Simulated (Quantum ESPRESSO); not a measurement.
**Electric field gradients in Sr₃V₂O₈**

```
Sr3V2O8
1.0
    2.80977     1.62222     6.72201
   -2.80977     1.62222     6.72201
    0.00000    -3.24444     6.72201
Sr V O
3 2 8
Cartesian
  0.00000   0.00000  16.09557
  0.00000   0.00000   4.07045
  0.00000   0.00000   0.00000
  0.00000   0.00000  11.97741
  0.00000   0.00000   8.18861
  1.40289  -0.80996  11.39642
 -1.40289   0.80996   8.76960
  0.00000   1.61992  11.39642
  0.00000  -1.61992   8.76960
 -1.40289  -0.80996  11.39642
  1.40289   0.80996   8.76960
  0.00000   0.00000   6.48594
  0.00000   0.00000  13.68008
```
The geometry is a computed Materials Project entry, not a measured one. It is Sr3V2O8 in R-3m; whether this form has been observed was not checked. Stability against distortions was not tested. Forces on the atoms reach 0.15 eV/Å at this level. The run has no spin polarisation.

Computed: field gradients by a PBE PAW density (pw.x of a modified build of Quantum ESPRESSO, JTH datasets) with the all-electron reconstruction of Petrilli and co-workers, 22.5 Ha, k-mesh 5×5×5 through Γ.

| site | site symmetry | Vzz (10²¹ V/m²) | η_Q | ∣C_Q∣ (MHz) |
|---|---|---|---|---|
| Sr1 (atoms 1, 2) | 3m | -9.58 | 0.00 | 70.7 (⁸⁷Sr) |
| Sr2 (atom 3) | -3m | -11.43 | 0.00 | 84.3 (⁸⁷Sr) |
| V (atoms 4, 5) | 3m | -0.80 | 0.00 | 1.01 (⁵¹V) |
| O1 (atoms 6, 7, 8, 9, 10, 11) | m | -1.80 | 0.11 | 1.12 (¹⁷O) |
| O2 (atoms 12, 13) | 3m | 0.63 | 0.00 | 0.39 (¹⁷O) |

Quadrupole moments taken as inputs (sizes, barn, from the tables of PySCF and pymatgen): ⁸⁷Sr 0.305, ⁵¹V 0.052, ¹⁷O 0.0256.

Convention: |Vzz| is the largest principal value, η_Q = (Vxx − Vyy)/Vzz, |C_Q| = |eQVzz/h|. Cores are frozen. Against all-electron runs on small test molecules, this scheme's |Vzz| missed by −2 to +6 % on O. Sr, V had no test against all-electron runs. Static lattice: thermal averaging is not included.
